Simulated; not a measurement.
ZnTe:
```xyz
2
Lattice="0.0000 3.0734 3.0734 3.0734 0.0000 3.0734 3.0734 3.0734 0.0000" Properties=species:S:1:pos:R:3 pbc="T T T"
Te     4.6101     4.6101     4.6101
Zn     0.0000     0.0000     0.0000
```

Relaxed with HSE06. Special points in fractions of this cell's reciprocal vectors: Γ (0.000, 0.000, 0.000); X (0.500, 0.000, 0.500); U (0.625, 0.250, 0.625); K (0.375, 0.375, 0.750); L (0.500, 0.500, 0.500); W (0.500, 0.250, 0.750).

Task: List the band energies nearest the valence-band maximum at these points for plane-wave PAW HSE06.

Result: In eV from the valence-band maximum; about four levels below and three above (degenerate sets whole), none deeper than 8.9 eV; points with the same levels are listed once.

```tsv
k	below	above
Γ	-8.50 -8.50 0.00 0.00 0.00	2.16 5.34 5.34 5.34
X	-8.20 -5.25 -2.23 -2.23	3.09 3.15 11.01 11.01
U	-8.17 -5.06 -3.17 -1.85	3.48 5.64 8.78
L	-8.30 -5.37 -0.91 -0.91	2.65 5.98 5.98
W	-8.14 -5.02 -2.95 -2.64	5.52 5.64 6.80
```

Space group F-43m (zinc blende). Symmetry was held in the HSE06 relaxation. The hybrid was solved on a coarse mesh, the path and, where they were found, the r²SCAN edge points; its band edges are the extreme levels among these. Scalar-relativistic: spin–orbit coupling is off unless named, which matters more the heavier the elements.

Potentials: the later of the program's two PAW sets.
